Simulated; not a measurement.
# Be5H3: balancing the decomposition

Method: DFT PBE, scalar-relativistic, plane waves, PAW. All cells share a 420 eV cutoff and Γ-centred k meshes spaced at most about 0.3 Å⁻¹ (about 0.25 or finer for metals, 2π included). No spin polarisation.

Energies over the elements count from the elements' standard structures at the same level (H₂ as a molecule), with no fitted energy shifts.

Temperature and zero-point effects are left out. Weakly bound directions are ill-defined at this level, which has no dispersion term (Be5H3 P4/mmm). With hydrogen, zero-point motion can shift formation energies by some tens of meV/atom.

A trial structure of Be5H3 (reached from: Zn5Pd3 type (P4/mmm); relaxed: space group P4/mmm (No. 123), a = 2.227 Å, c = 12.295 Å) has a formation energy of 0.556 eV/atom. At its composition the lowest mixture among the elements and 1 reference phase computed alike (others may be missing) consists of these:

```json
{"phase": "Be (solid)", "source": "element", "ΔE_f (eV/atom)": "0.000"}
{"phase": "BeH2 (Ibam)", "source": "Materials Project", "ΔE_f (eV/atom)": "-0.053"}
```

Question: Write the balanced decomposition and find its energy per atom, per formula unit and per mole of formula units.

Answer: Balancing Be and H gives 2 Be5H3 → 7 Be + 3 BeH2. The left side holds 16 atoms, and the products take 7/16 (Be) and 9/16 (BeH2) of them. The mixture therefore lies at 7/16 × (0.000) + 9/16 × (-0.053) = -0.030 eV/atom. The reaction energy is -0.030 − (0.556) = -0.586 eV/atom. Times 8 atoms that is -4.688 eV per Be5H3, and times 96.485 it is -452 kJ per mole of Be5H3. Decomposition is downhill, so the trial structure is unstable against this mixture.
